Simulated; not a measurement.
Space group Fd-3m, origin choice 1 (No. 227); a = b = c = 5.878 Å, α = β = γ = 90.00°

```csv
atom,site,symmetry,x,y,z
Ga,8a,-43m,0.0000,0.0000,0.0000
```

### Question
How many optical modes are there at Γ, of which symmetry, and which show in IR and Raman spectra?

### Answer
Point group m-3m, 2 atoms in the primitive cell, 6 modes. Γ = T2g + T1u. Acoustic: T1u. IR active: none. Raman active: T2g. Silent: none. (Labels as in phonopy's character tables, standard setting.)

Cell and atoms are relaxed ones (PBE, not spin-polarised, no dispersion term). The cell is a decorated prototype, which may or may not be a known phase. Worked out with spglib and pymatgen to 0.01 Å.
